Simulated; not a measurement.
CdPd: one input, then a changed one

The geometry is COD entry 1524979, unchecked; take it as a test cell. The listed cell was then made from it by scaling, straining or moving an atom.

First run: DFT, r2SCAN, PAW with the program's default frozen-core files, scalar-relativistic.

Command: `dft run input.yaml --threads 1 --pin off --max-ram 2048MiB --backend cpu --events-out ev --progress --plain --runs-dir out` The run took 14 s on 1 thread of Arm Neoverse V1 (shared host), peak memory 0.45 GiB.

```yaml
crystal:
  lattice:
    - [3.067441411, 0.0, 0.0]
    - [0.0, 3.067441411, 0.0]
    - [0.0, 0.0, 3.6787817953]
  atoms:
    - { symbol: Cd, position: [0.0, 0.0, 0.0] }
    - { symbol: Pd, position: [0.5, 0.5, 0.5] }
kpoints:
  mp_grid: { grid: [11, 11, 9] }
scf:
  occupations: { method: fermi_dirac, width: 0.05 }
hamiltonian:
  xc: r2scan
  pseudopotentials: { kind: paw }
output:
  forces: true
  stress: true
  eigenvalues: true
  efg: { contact_densities: true }
```

Result: converged; pressure -2.84 GPa; no gap on the k mesh; 7 SCF iterations.

Spin polarisation is left out, and whether a magnetic state lies lower isn't shown here.

The input is then changed:

```diff
@@ -8,5 +8,5 @@
     - { symbol: Pd, position: [0.5, 0.5, 0.5] }
 kpoints:
-  mp_grid: { grid: [11, 11, 9] }
+  mp_grid: { grid: [9, 9, 7] }
 scf:
   occupations: { method: fermi_dirac, width: 0.05 }
@@ -19,3 +19,7 @@
   eigenvalues: true
   efg: { contact_densities: true }
+  write_density: true
+  write_potential: true
+  elf: true
+  volumetric_format: npy
```

(1) What does the second run give?

Answers

(1) It converged; energy at zero smearing -0.8 meV/atom from the first run; pressure -2.80 GPa; no gap on the k mesh; 7 SCF iterations.
